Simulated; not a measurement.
**Question.** MnPt (L1₀ or tetragonal B2, P4/mmm) is relaxed with r²SCAN (plane waves, PAW). What lattice parameters of the conventional cell result?

**Answer.** a = 2.832 Å, c = 3.664 Å.

These are the values of the symmetrised cell.

The first step of the workflow began from a Materials Project structure, measured or hypothetical; the Crystallography Open Database files this formula in space group No. 123, but the cells were not matched. Its standing as an ambient phase is unchecked. The cell keeps a stress of up to 0.2 GPa. The r²SCAN relaxation kept the symmetry of its start, as lowered by the spin order; its stability against distortions is not shown here. Magnetic state: antiferromagnetic, chosen from 5 collinear starts compared on coarse meshes (ties went to the first, and starts can fall back to one state), not a proven ground state. Other orbital occupations within this spin state were not tried. Axis ratios of metals converge slowly with the k-mesh, so a and c are less sure than the volume. Scalar-relativistic: spin–orbit coupling is off unless named, which matters more the heavier the elements.

Potentials: the later of the program's two PAW sets.
